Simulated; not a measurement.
## Varying the input for MgIn$_{2}$N$_{2}$

All trials start from this input:

```yaml
crystal:
  lattice:
    - [1.6701479908, 0.9642603921, 7.7724938132]
    - [-1.6701479908, 0.9642603921, 7.7724938132]
    - [0.0, -1.9285207842, 7.7724938132]
  atoms:
    - { symbol: Mg, position: [0.0, 0.0, 0.0] }
    - { symbol: In, position: [0.43900667, 0.43900667, 0.43900667] }
    - { symbol: In, position: [0.56099333, 0.56099333, 0.56099333] }
    - { symbol: "N", position: [0.27727667, 0.27727667, 0.27727667] }
    - { symbol: "N", position: [0.72272333, 0.72272333, 0.72272333] }
basis:
  ecutwfc: 420
kpoints:
  mp_grid: { grid: [6, 6, 6] }
hamiltonian:
  xc: pbe
scf:
  occupations: { method: gaussian, width: 0.1 }
output:
  forces: true
  stress: true
  eigenvalues: true
```

Command:

```bash
dft run input.yaml --threads 1 --pin off --max-ram 1331MiB --backend cpu --events-out ev --progress --plain --runs-dir out
```

The run converges in 6 SCF iterations on 32 irreducible k-points: pressure -0.28 GPa, largest force 0.041 eV/Å, gap on the sampled k-points 0.15 eV.

The inputs are trials, many of them unsound on purpose. Their numbers show the effect of the settings and aren't properties of the material. Each trial's input is given as a difference from the reference's; energies are extrapolated to zero smearing where there is one, and pressure is positive in compression. Charged cells sit in a uniform background, and their pressures hang on that convention.

Trial 1 (volume scaled):

```diff
 crystal:
   lattice:
-    - [1.6701479908, 0.9642603921, 7.7724938132]
-    - [-1.6701479908, 0.9642603921, 7.7724938132]
-    - [0.0, -1.9285207842, 7.7724938132]
+    - [1.6028973483, 0.9254332155, 7.45952442]
+    - [-1.6028973483, 0.9254332155, 7.45952442]
+    - [0.0, -1.850866431, 7.45952442]
 kpoints:
-  mp_grid: { grid: [6, 6, 6] }
+  mp_grid: { kspacing: 0.52 }
 hamiltonian:
+  dispersion: d3bjatm
 scf:
+  algorithm: density_mixing
+  max_iter: 59
```

The run converges in 6 SCF iterations on 19 irreducible k-points: pressure 13.95 GPa, largest force 0.881 eV/Å, gap on the sampled k-points 1.01 eV.

Trial 2:

```diff
 kpoints:
-  mp_grid: { grid: [6, 6, 6] }
+  mp_grid: { grid: [6, 7, 1] }
 scf:
+  max_iter: 30
+  convergence: { dr2_threshold: "1e-9 eV" }
```

The run converges in 7 SCF iterations on 22 irreducible k-points: energy 4.30 meV per atom below the reference, pressure -0.44 GPa, largest force 0.174 eV/Å, gap on the sampled k-points 1.78 eV. It warns that the SCF threshold is loose for the stress; that the mesh lowers the symmetry.

Trial 3:

```diff
 scf:
-  occupations: { method: gaussian, width: 0.1 }
+  occupations: { method: tetrahedron }
+  n_extra_bands: 0
+  max_iter: 30
+  convergence: { dr2_threshold: "1e-11 eV" }
```

The program refuses the input:

```text
Error: inconsistent input (scf.n_extra_bands, scf.occupations.method): n_bands = 23 leaves no empty band above the 23 bands per channel that the deck's 46 electrons occupy, and the occupations search for the Fermi level (a smearing at a finite width, or tetrahedra): a level found among occupied bands alone can fill a metal as an insulator …
```

Next try, with these keys changed back:

```diff
 scf:
-  n_extra_bands: 0
```

The run converges in 10 SCF iterations on 32 irreducible k-points: energy 0.02 meV per atom below the reference, pressure -0.31 GPa, largest force 0.041 eV/Å, gap on the sampled k-points 0.15 eV. It warns that the printed bands weren't solved further after the SCF; that forces and stress under tetrahedra may miss the energy's slope.

Trial 4:

```diff
 basis:
-  ecutwfc: 420
+  ecutwfc: "32 Ry"
 kpoints:
-  mp_grid: { grid: [6, 6, 6] }
+  mp_grid: { grid: [3, 3, 3], shift: [0.5, 0.5, 0] }
```

The run converges in 6 SCF iterations on 10 irreducible k-points: energy 26.2 meV per atom below the reference, pressure -0.42 GPa, largest force 0.068 eV/Å, gap on the sampled k-points 1.28 eV. It warns that the mesh lowers the symmetry.

Trial 5:

```diff
-basis:
-  ecutwfc: 420
+basis: {}
 kpoints:
-  mp_grid: { grid: [6, 6, 6] }
+  mp_grid: { grid: [3, 3, 3] }
 hamiltonian:
-  xc: pbe
+  xc: blyp
 scf:
-  occupations: { method: gaussian, width: 0.1 }
+  occupations: { method: gaussian, width: "0.01 Ry" }
+  self_checks: high
+relax:
+  adjacent_minimum: "off"
+  f_tol: 0.006
+  max_steps: 10
+  cell: { fix: [shape] }
```

The relaxation ends after 8 steps and 54 SCF iterations, 8.86 meV per atom in free energy under its start, at 15.69 Å³/atom: pressure 0.01 GPa, gap on the sampled k-points 1.09 eV.

Trial 6:

```diff
+total_charge: -2
 basis:
-  ecutwfc: 420
+  ecutwfc: "12 Ha"
 kpoints:
-  mp_grid: { grid: [6, 6, 6] }
+  mp_grid: { grid: [4, 1, 6] }
 hamiltonian:
+  pseudopotentials: { kind: nc }
 scf:
+  mixing: { algorithm: msr1, preconditioner: local_kerker }
+  initial_density: { chi_scale: 0, normalization: atom }
+  convergence: { dr2_threshold: "1e-6 eV" }
+  max_iter: 72
```

The run converges in 9 SCF iterations on 14 irreducible k-points: pressure 9.56 GPa (with the neutralising background of the charged cell) (unreliable at so low a cutoff), largest force 2.169 eV/Å (unreliable too), no gap. It warns that the cutoff lies under the recommended one, 1240 eV for these potentials; that the SCF threshold is loose for the forces; that the SCF threshold is loose for the stress; that the mesh lowers the symmetry.

Trial 7:

```diff
 kpoints:
-  mp_grid: { grid: [6, 6, 6] }
+  mp_grid: { kspacing: 0.86 }
 scf:
-  occupations: { method: gaussian, width: 0.1 }
+  occupations: { method: tetrahedron_uncorrected }
```

The run converges in 7 SCF iterations on 6 irreducible k-points: energy 74.1 meV per atom above the reference, pressure 0.11 GPa, largest force 0.117 eV/Å, gap on the sampled k-points 1.17 eV. It warns that the printed bands weren't solved further after the SCF.

Trial 8 (atom left out):

```diff
 crystal:
   atoms:
-    - { symbol: In, position: [0.43900667, 0.43900667, 0.43900667] }
 kpoints:
-  mp_grid: { grid: [6, 6, 6] }
+  mp_grid: { kspacing: 0.98 }
 hamiltonian:
-  xc: pbe
+  xc: rpbe
 scf:
+  convergence: { dr2_threshold: "1e-12 eV" }
```

The run converges in 18 SCF iterations on 6 irreducible k-points: pressure -2.66 GPa, largest force 1.667 eV/Å, no gap. Forces of RPBE on these PAW sets can be off by 10 %.

Trial 9 (volume scaled):

```diff
 crystal:
   lattice:
-    - [1.6701479908, 0.9642603921, 7.7724938132]
-    - [-1.6701479908, 0.9642603921, 7.7724938132]
-    - [0.0, -1.9285207842, 7.7724938132]
+    - [1.6656823332, 0.9616821434, 7.751711645]
+    - [-1.6656823332, 0.9616821434, 7.751711645]
+    - [0.0, -1.9233642869, 7.751711645]
 kpoints:
-  mp_grid: { grid: [6, 6, 6] }
+  mp_grid: { kspacing: 1.2 }
 hamiltonian:
+  dispersion: d3bj
 scf:
-  occupations: { method: gaussian, width: 0.1 }
+  occupations: { method: methfessel_paxton }
+  max_iter: 30
+  convergence: { dr2_threshold: "1e-9 eV" }
```

The run converges in 9 SCF iterations on 4 irreducible k-points: pressure -2.55 GPa, largest force 0.568 eV/Å. It warns that the SCF threshold is loose for the stress.

Trial 10:

```diff
 kpoints:
-  mp_grid: { grid: [6, 6, 6] }
+  mp_grid: { grid: [3, 3, 3], shift: [0.66, 0.6, 0.54] }
```

The run converges in 6 SCF iterations on 27 irreducible k-points: energy 65.5 meV per atom above the reference, pressure 0.02 GPa, largest force 0.071 eV/Å, gap on the sampled k-points 0.43 eV. It warns that the mesh lowers the symmetry.

Trial 11 (one atom moved):

```diff
 crystal:
   atoms:
-    - { symbol: "N", position: [0.27727667, 0.27727667, 0.27727667] }
+    - { symbol: "N", position: [0.311845479, 0.311845479, 0.208139052] }
+total_charge: -2
 kpoints:
-  mp_grid: { grid: [6, 6, 6] }
+  mp_grid: { kspacing: 1.2 }
 hamiltonian:
-  xc: pbe
+  xc: pbesol
 scf:
+  convergence: { dr2_threshold: "1e-13 eV" }
 output:
+  dos: { projected: true }
```

The run converges in 15 SCF iterations on 6 irreducible k-points: pressure -7.26 GPa (with the neutralising background of the charged cell), largest force 2.734 eV/Å, gap on the sampled k-points 0.35 eV.

Trial 12:

```diff
 hamiltonian:
+  dispersion: rvv10
 scf:
+  max_iter: 78
```

The program refuses the input:

```text
Error: inconsistent input (hamiltonian.dispersion, hamiltonian.xc): `dispersion: rvv10` has no transferable b for PBE exchange — Sabatini et al. (2013) fitted b=6.3 to rPW86, and the PBE refits of Peng & Perdew (2017) are task-dependent (b=6.6 S22 / b=10.0 layered). Use `xc: {exchange: rpw86 …
```

Wall time of the runs, where recorded: PBE+D3(BJ) single point (5 atoms), 2.4 s; RPBE single point (4 atoms), 4.5 s; PBEsol single point (5 atoms), 4.7 s; PBE+D3(BJ)+ATM single point (5 atoms), 5 s; PBE single point (7 runs, 5 atoms), 2.6 to 9.3 s each; BLYP cell relaxation (5 atoms), 22 s. They ran on one thread (processor not recorded). Each time covers all that its run computed. The program was a development build.
